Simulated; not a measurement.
GaNi3N (anti-perovskite, Pm-3m) at seven volumes, plane-wave PAW r²SCAN, scaled uniformly. One row is withheld.

```csv
V (Å³/atom),P (GPa)
9.565,25.13
9.881,15.29
10.196,6.98
10.511,-0.03
10.827,?
11.142,-10.90
11.457,-15.08
```

Task: Fit the shown pressures and predict the withheld one.

Result: Third-order Birch–Murnaghan: P = (3/2)B₀(x^(7/2) − x^(5/2))[1 + (3/4)(B′ − 4)(x − 1)] with x = (V₀/V)^(2/3). Least squares on the six rows gives V₀ = 10.510 Å³/atom, B₀ = 213.9 GPa, B′ = 4.67. At V = 10.827, x = 0.9804 and P = -5.93 GPa. The run itself gave -5.93 GPa.

A made-up cell: these elements were put on the sites of a structure type; neither database checked (COD, Materials Project) lists it. Its standing as an ambient phase is unchecked. The r²SCAN relaxation kept the symmetry of its start; its stability against distortions is not shown here. The workflow began spin-polarised and lost its moments.

Potentials: the earlier of the program's two PAW sets. The files were generated under PBE; for other functionals the program regenerates the frozen cores, and for LDA and PBEsol the local potential too.
